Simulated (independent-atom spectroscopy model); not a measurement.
Ion backscattering of TlBi₂Cl₇

Material: TlBi₂Cl₇, density 4.858 g/cm³ (from a DFT-relaxed cell). Calculated for a thin film: kinematic factor at the mean atomic weight, Rutherford cross section in the laboratory frame with L'Ecuyer screening, area = atoms × cross section. Energy loss, isotope splitting and nuclear resonances are left out, resolution is ideal, and atoms about as light as the ion give no peak.

Conditions: 2 MeV ⁴He ions, scattering angle 160°.

```tsv
energy (keV)	assignment	relative intensity	kinematic factor	cross section (b/sr)
1288	Cl	14.6	0.6441	0.388
1854	Tl	47.6	0.9268	8.87
1857	Bi	100.0	0.9284	9.31
```
